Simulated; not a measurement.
A relaxation computed with an electronic-structure code, from input to last step.

```yaml
crystal:
  lattice:
    - [6.9549087855, 0.0, 0.0]
    - [-3.4774543927, 6.0231276893, 0.0]
    - [0.0, 0.0, 5.611346861]
  atoms:
    - { symbol: K, position: [0.0, 0.0, 0.0] }
    - { symbol: K, position: [0.3333333333, 0.6666666667, 0.5] }
    - { symbol: K, position: [0.6666666667, 0.3333333333, 0.5] }
    - { symbol: Cs, position: [0.5, 0.0, 0.0] }
    - { symbol: Cs, position: [0.5, 0.5, 0.0] }
    - { symbol: Cs, position: [0.0, 0.5, 0.0] }
basis:
  ecutwfc: 420
kpoints:
  mp_grid: { grid: [3, 3, 4] }
hamiltonian:
  xc: pbe
scf:
  occupations: { method: gaussian, width: 0.1 }
  lower_state_search: "off"
output:
  forces: true
  stress: true
  eigenvalues: true
relax:
  adjacent_minimum: "off"
  f_tol: 0.04
  max_steps: 70
  cell: { stress_tol: 0.4 }
```

```bash
dft run input.yaml --threads 1 --pin off --max-ram 2560MiB --backend cpu --events-out ev --progress --plain --runs-dir out
```

All numbers below come from an electronic-structure code, DFT PBE, scalar-relativistic, plane waves, PAW.

Of 13 frames 10 are shown, positions in Å and forces in eV/Å; the SCF threshold varies from step to step. Steps run on the plane waves of an earlier cell, with a Pulay correction in the pressure. The basis is chosen afresh for the last frame, the zero of the energies, and at times for earlier ones too; energy and pressure step there, also at an unchanged geometry. 

```xyz
6
Lattice="6.9549 0.0000 0.0000 -3.4775 6.0231 0.0000 0.0000 0.0000 5.6113" Properties=species:S:1:pos:R:3:forces:R:3 pbc="T T T" step=1 free_energy_over_end_meV_per_atom=1081.11 pressure_GPa=8.63
K     0.0000    0.0000    0.0000    0.0000    0.0000    0.0000
K     0.0000    4.0154    2.8057    0.0000    0.0000    0.0000
K     3.4775    2.0077    2.8057    0.0000    0.0000    0.0000
Cs    3.4775    0.0000    0.0000    0.0000    0.0000    0.0000
Cs    1.7387    3.0116    0.0000    0.0000    0.0000    0.0000
Cs   -1.7387    3.0116    0.0000    0.0000    0.0000    0.0000
6
Lattice="7.2642 0.0000 0.0000 -3.6321 6.2910 0.0000 0.0000 0.0000 5.8869" Properties=species:S:1:pos:R:3:forces:R:3 pbc="T T T" step=2 free_energy_over_end_meV_per_atom=818.11 pressure_GPa=6.46
K     0.0000    0.0000    0.0000    0.0000    0.0000    0.0000
K     0.0000    4.1940    2.9435    0.0000    0.0000    0.0000
K     3.6321    2.0970    2.9435    0.0000    0.0000    0.0000
Cs    3.6321    0.0000    0.0000    0.0000    0.0000    0.0000
Cs    1.8161    3.1455    0.0000    0.0000    0.0000    0.0000
Cs   -1.8161    3.1455    0.0000    0.0000    0.0000    0.0000
6
Lattice="7.9417 0.0000 0.0000 -3.9709 6.8777 0.0000 0.0000 0.0000 6.4033" Properties=species:S:1:pos:R:3:forces:R:3 pbc="T T T" step=4 free_energy_over_end_meV_per_atom=423.87 pressure_GPa=3.21
K     0.0000    0.0000    0.0000    0.0000    0.0000    0.0000
K     0.0000    4.5852    3.2016    0.0000    0.0000    0.0000
K     3.9709    2.2926    3.2016    0.0000    0.0000    0.0000
Cs    3.9709    0.0000    0.0000    0.0000    0.0000    0.0000
Cs    1.9854    3.4389    0.0000    0.0000    0.0000    0.0000
Cs   -1.9854    3.4389    0.0000    0.0000    0.0000    0.0000
6
Lattice="8.2805 0.0000 0.0000 -4.1402 7.1711 0.0000 0.0000 0.0000 6.6404" Properties=species:S:1:pos:R:3:forces:R:3 pbc="T T T" step=5 free_energy_over_end_meV_per_atom=300.38 pressure_GPa=2.18
K     0.0000    0.0000    0.0000    0.0000    0.0000    0.0000
K     0.0000    4.7807    3.3202    0.0000    0.0000    0.0000
K     4.1402    2.3904    3.3202    0.0000    0.0000    0.0000
Cs    4.1402    0.0000    0.0000    0.0000    0.0000    0.0000
Cs    2.0701    3.5856    0.0000    0.0000    0.0000    0.0000
Cs   -2.0701    3.5856    0.0000    0.0000    0.0000    0.0000
6
Lattice="8.6193 0.0000 0.0000 -4.3096 7.4645 0.0000 0.0000 0.0000 6.8837" Properties=species:S:1:pos:R:3:forces:R:3 pbc="T T T" step=6 free_energy_over_end_meV_per_atom=213.44 pressure_GPa=1.24
K     0.0000    0.0000    0.0000    0.0000    0.0000    0.0000
K     0.0000    4.9763    3.4418    0.0000    0.0000    0.0000
K     4.3096    2.4882    3.4418    0.0000    0.0000    0.0000
Cs    4.3096    0.0000    0.0000    0.0000    0.0000    0.0000
Cs    2.1548    3.7323    0.0000    0.0000    0.0000    0.0000
Cs   -2.1548    3.7323    0.0000    0.0000    0.0000    0.0000
6
Lattice="8.9583 0.0000 0.0000 -4.4792 7.7581 0.0000 0.0000 0.0000 7.1433" Properties=species:S:1:pos:R:3:forces:R:3 pbc="T T T" step=8 free_energy_over_end_meV_per_atom=107.03 pressure_GPa=1.13
K     0.0000    0.0000    0.0000    0.0000    0.0000    0.0000
K     0.0000    5.1721    3.5717    0.0000    0.0000    0.0000
K     4.4792    2.5860    3.5717    0.0000    0.0000    0.0000
Cs    4.4792    0.0000    0.0000    0.0000    0.0000    0.0000
Cs    2.2396    3.8791    0.0000    0.0000    0.0000    0.0000
Cs   -2.2396    3.8791    0.0000    0.0000    0.0000    0.0000
6
Lattice="9.2974 0.0000 0.0000 -4.6487 8.0517 0.0000 0.0000 0.0000 7.4114" Properties=species:S:1:pos:R:3:forces:R:3 pbc="T T T" step=9 free_energy_over_end_meV_per_atom=52.52 pressure_GPa=0.69
K     0.0000    0.0000    0.0000    0.0000    0.0000    0.0000
K     0.0000    5.3678    3.7057    0.0000    0.0000    0.0000
K     4.6487    2.6839    3.7057    0.0000    0.0000    0.0000
Cs    4.6487    0.0000    0.0000    0.0000    0.0000    0.0000
Cs    2.3243    4.0259    0.0000    0.0000    0.0000    0.0000
Cs   -2.3243    4.0259    0.0000    0.0000    0.0000    0.0000
6
Lattice="9.6451 0.0000 0.0000 -4.8226 8.3529 0.0000 0.0000 0.0000 7.6849" Properties=species:S:1:pos:R:3:forces:R:3 pbc="T T T" step=10 free_energy_over_end_meV_per_atom=18.25 pressure_GPa=0.35
K     0.0000    0.0000    0.0000    0.0000    0.0000    0.0000
K     0.0000    5.5686    3.8424    0.0000    0.0000    0.0000
K     4.8226    2.7843    3.8424    0.0000    0.0000    0.0000
Cs    4.8226    0.0000    0.0000    0.0000    0.0000    0.0000
Cs    2.4113    4.1765    0.0000    0.0000    0.0000    0.0000
Cs   -2.4113    4.1765    0.0000    0.0000    0.0000    0.0000
6
Lattice="10.1149 0.0000 0.0000 -5.0574 8.7597 0.0000 0.0000 0.0000 8.0654" Properties=species:S:1:pos:R:3:forces:R:3 pbc="T T T" step=12 free_energy_over_end_meV_per_atom=1.85 pressure_GPa=0.01
K     0.0000    0.0000    0.0000    0.0000    0.0000    0.0000
K     0.0000    5.8398    4.0327    0.0000    0.0000    0.0000
K     5.0574    2.9199    4.0327    0.0000    0.0000    0.0000
Cs    5.0574    0.0000    0.0000    0.0000    0.0000    0.0000
Cs    2.5287    4.3799    0.0000    0.0000    0.0000    0.0000
Cs   -2.5287    4.3799    0.0000    0.0000    0.0000    0.0000
6
Lattice="10.1149 0.0000 0.0000 -5.0574 8.7597 0.0000 0.0000 0.0000 8.0654" Properties=species:S:1:pos:R:3:forces:R:3 pbc="T T T" step=13 free_energy_over_end_meV_per_atom=0.00 pressure_GPa=0.04
K     0.0000    0.0000    0.0000    0.0000    0.0000    0.0000
K     0.0000    5.8398    4.0327    0.0000    0.0000    0.0000
K     5.0574    2.9199    4.0327    0.0000    0.0000    0.0000
Cs    5.0574    0.0000    0.0000    0.0000    0.0000    0.0000
Cs    2.5287    4.3799    0.0000    0.0000    0.0000    0.0000
Cs   -2.5287    4.3799    0.0000    0.0000    0.0000    0.0000
```

The start puts this composition into another compound's structure type, which needn't suit it. The cell swells from 39.2 to 119.1 Å³ an atom, so the end can be far from any stable crystal. At the end the space group is P6/mmm (tolerance 0.05 Å).

Time: 98 s on 1 thread of Intel(R) Xeon(R) Platinum 8375C CPU @ 2.90GHz (Ice Lake) (shared host), peak memory 0.82 GiB.

The k mesh is coarse.